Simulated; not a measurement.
**How much do the gradients of CsTlF₄ depend on the method?**

Cell: a computed structure from the Materials Project (it need not be an observed phase), taken as it stands.

```
CELL_PARAMETERS angstrom
6.56441 0.00000 0.00000
0.00000 8.45824 0.00000
0.00000 0.00000 8.54159
ATOMIC_POSITIONS crystal
Cs 0.48342 0.80223 0.25000
Cs 0.51658 0.19777 0.75000
Cs 0.51658 0.30223 0.25000
Cs 0.48342 0.69777 0.75000
Tl 0.00000 0.00000 0.50000
Tl 0.00000 0.00000 0.00000
Tl 0.00000 0.50000 0.50000
Tl 0.00000 0.50000 0.00000
F 0.70552 0.93242 0.55633
F 0.29448 0.06758 0.05633
F 0.29448 0.43242 0.55633
F 0.70552 0.56758 0.05633
F 0.90248 0.97982 0.25000
F 0.09752 0.02018 0.75000
F 0.09752 0.47982 0.25000
F 0.90248 0.52018 0.75000
F 0.88206 0.25000 0.50000
F 0.11794 0.75000 0.00000
F 0.11794 0.75000 0.50000
F 0.88206 0.25000 0.00000
F 0.70552 0.56758 0.44367
F 0.29448 0.43242 0.94367
F 0.29448 0.06758 0.44367
F 0.70552 0.93242 0.94367
```

Atoms are numbered from 1 in the order listed; like atoms form one site, named after its first atom.

First run. Method: Kohn–Sham DFT, PBE, plane waves and PAW, scalar-relativistic, 420 eV cutoff, Γ-centred 3×3×3 k-points, Fermi–Dirac smearing 0.02 eV.

```csv
site,atom,V_zz (10²¹ V/m²),η
Cs,1,5.46,0.54
Tl,5,-25.5,0.11
F9,9,15.01,0.03
F13,13,11.96,0.23
F17,17,11.11,0.29
```

Second run. The same atoms and settings, except that the functional is r2SCAN and the cutoff is 500 eV.

(1) What does the second run give?

Results:

(1) 

```json
{"site": "Cs", "atom": "1", "V_zz": "5.93", "η": "0.52", "change of V_zz": "+0.47"}
{"site": "Tl", "atom": "5", "V_zz": "-26.1", "η": "0.11", "change of V_zz": "-0.63"}
{"site": "F9", "atom": "9", "V_zz": "14.59", "η": "0.03", "change of V_zz": "-0.42"}
{"site": "F13", "atom": "13", "V_zz": "11.38", "η": "0.21", "change of V_zz": "-0.58"}
{"site": "F17", "atom": "17", "V_zz": "10.61", "η": "0.28", "change of V_zz": "-0.50"}
```

The largest change of V_zz is on Tl, from -25.5 to -26.1. In per cent, |V_zz| changes by +9 on Cs, +2 on Tl, -5 to -3 on F (all sites that start above 0.5).

Spin–orbit coupling is left out, which by the program's warning shifts gradients at and beside heavy atoms such as Tl by some per cent, and by up to a factor of two.
For the first run: The largest force is 0.3 eV/Å, so the atoms aren't at the calculated equilibrium and relaxing them would move these values.

Timing: of two timed runs behind this (inputs of 24 atoms), the shorter took 41 s of wall time and the longer 78 s, on one thread of Arm Neoverse V2. Launch command: `dft run input.yaml --threads 1 --pin off --max-ram 2560MiB --backend cpu --events-out ev --progress --plain --runs-dir out`. The hosts were shared, and the program was a development build.
